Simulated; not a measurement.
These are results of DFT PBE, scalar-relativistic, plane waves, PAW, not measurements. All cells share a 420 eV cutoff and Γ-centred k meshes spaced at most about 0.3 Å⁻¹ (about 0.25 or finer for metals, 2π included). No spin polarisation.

All energies are static (0 K, no zero-point motion).

Compare these two cells of CaGaAs, each relaxed at this level.

A.

```yaml
crystal:
  lattice:
    - [4.48129, 0.00000, 0.00000]
    - [-2.24064, 3.88091, 0.00000]
    - [0.00000, 0.00000, 4.08577]
  atoms:
    - { symbol: Ca, position: [0.00000, 0.00000, 0.00000] }
    - { symbol: Ga, position: [0.66667, 0.33333, 0.50000] }
    - { symbol: As, position: [0.33333, 0.66667, 0.50000] }
```

B.

```yaml
crystal:
  lattice:
    - [4.15267, 0.00000, 0.00000]
    - [0.00000, 4.15267, 0.00000]
    - [0.00000, 0.00000, 8.25867]
  atoms:
    - { symbol: Ca, position: [0.50000, 0.00000, 0.15972] }
    - { symbol: Ca, position: [0.00000, 0.50000, 0.84028] }
    - { symbol: Ga, position: [0.00000, 0.00000, 0.50000] }
    - { symbol: Ga, position: [0.50000, 0.50000, 0.50000] }
    - { symbol: As, position: [0.50000, 0.00000, 0.78716] }
    - { symbol: As, position: [0.00000, 0.50000, 0.21284] }
```

**Question.** Which form is favoured at zero pressure, and by what margin per atom?

**Answer.** A is lower, by 21 meV/atom. A has space group P-6m2 (No. 187), 23.7 Å³/atom and no gap on its mesh; B has space group P4/nmm (No. 129), 23.7 Å³/atom and no gap. Counting As atoms around Ca and Ga (those within 1.25 times the shortest such distance or 1.15 times the sum of covalent radii; the shortest distance is added where it is long for a bond), A has Ca 6, Ga 3 and B has Ca 5, Ga 4 from 3.2 Å. In A, around Ca lie 6 As at 3.30 Å and 6 Ga at 3.30 Å; Ga has 3 As at 2.59 Å and 6 Ca at 3.30 Å; As is surrounded by 3 Ga at 2.59 Å and 6 Ca at 3.30 Å. In B, Ca has 5 As at 2.97–3.08 Å and 4 Ga at 3.49 Å; around Ga lie 4 Ga at 2.94 Å, 4 As at 3.15 Å and 4 Ca at 3.49 Å; around As lie 5 Ca at 2.97–3.08 Å and 4 Ga at 3.15 Å. Both come from invented guesses.

The k mesh leaves some 4 meV/atom of noise in the energy of each metallic cell. Cells relaxed within their symmetry can be saddle points.
